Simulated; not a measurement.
VO2 (rutile, space group No. 136), DFT-r²SCAN with PAW potentials, all energies at zero smearing, with the estimated change up to a 700 eV cutoff added, with one set of potentials and settings (totals compare only within such a set). Cell of 6 atoms (2 V, 4 O): -8113.803 eV.

| element | reference phase | E (eV/atom) |
|---|---|---|
| V | Im-3m, 1 atoms in the cell | -2917.0517 |
| O | C2/m, 4 atoms in the cell, spin-polarised | -566.0346 |

Formation energy per atom, worked out: (-8113.803 − 2×(-2917.0517) − 4×(-566.0346))/6 = -2.594 eV/atom (-250 kJ per mol of atoms), at 0 K, without zero-point energy or fitted corrections.

Space group P4_2/mnm (rutile). This is a known high-temperature phase of the composition, computed here at zero pressure and temperature. The r²SCAN relaxation kept the symmetry of its start; its stability against distortions is not shown here. The final state is ferromagnetic, chosen from 5 collinear starts compared on coarse meshes (ties went to the first, and starts can fall back to one state), not a proven ground state. Other orbital occupations within this spin state were not tried. No Hubbard U is applied. The references are the lowest solids computed at this level, not always the standard phases (solids in place of the gases).

Potentials: the earlier of the program's two PAW sets.
